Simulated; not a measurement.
# Cs$_{2}$KScF$_{6}$: frozen normal mode

Computed with an electronic-structure code, DFT PBE, scalar-relativistic, plane waves, PAW. The runs took a 420 eV cutoff, a Γ-centred 4×4×4 mesh and Gaussian smearing (0.05 eV). No spin polarisation. Energies are free energies at this smearing, counted from the undisturbed cell; pressure is positive in compression.

Reference structure (relaxed at this level; it needn't be the usual structure):

```
K Cs Sc F
1.0
     0.00000    4.66887    4.66887
     4.66887    0.00000    4.66887
     4.66887    4.66887    0.00000
K Cs Sc F
1 2 1 6
Cartesian
  4.6689 4.6689 4.6689
  2.3344 2.3344 2.3344
  7.0033 7.0033 7.0033
  0.0000 0.0000 0.0000
  2.0416 4.6689 4.6689
  7.2962 4.6689 4.6689
  4.6689 2.0416 4.6689
  4.6689 7.2962 4.6689
  4.6689 4.6689 2.0416
  4.6689 4.6689 7.2962
```

A zone-centre mode of this cell is frozen in: each atom moves by x times its row below, so x is the largest displacement.
```
atom ux uy uz
  K1  0.000  0.000  -0.455
 Cs2  0.000  0.000  -0.028
 Cs3  0.000  0.000  -0.028
 Sc4  0.000  0.000   0.971
  F5  0.000  0.000  -0.744
  F6  0.000  0.000  -0.744
  F7  0.000  0.000  -0.744
  F8  0.000  0.000  -0.744
  F9  0.000  0.000   1.000
 F10  0.000  0.000   1.000
```

```
  x (Å)  ΔE (meV/cell)
-0.3000         1450.4
-0.1500          330.6
 0.0000            0.0
 0.0375           20.0
 0.0750           80.5
 0.1125          183.2
 0.1875          526.3
 0.2250          774.7
 0.2625         1080.9
```

Q: Predict the pressure (GPa) at each point.

A:
| x (Å) | pressure (GPa) |
| --- | --- |
| -0.3000 | 0.0 |
| -0.1500 | -0.1 |
| 0.0000 | 0.0 |
| 0.0375 | 0.0 |
| 0.0750 | 0.0 |
| 0.1125 | -0.1 |
| 0.1875 | -0.1 |
| 0.2250 | -0.1 |
| 0.2625 | -0.1 |

Cost: 9 runs of about 2.9 core-minutes in all, on Arm Neoverse N1 (shared hosts).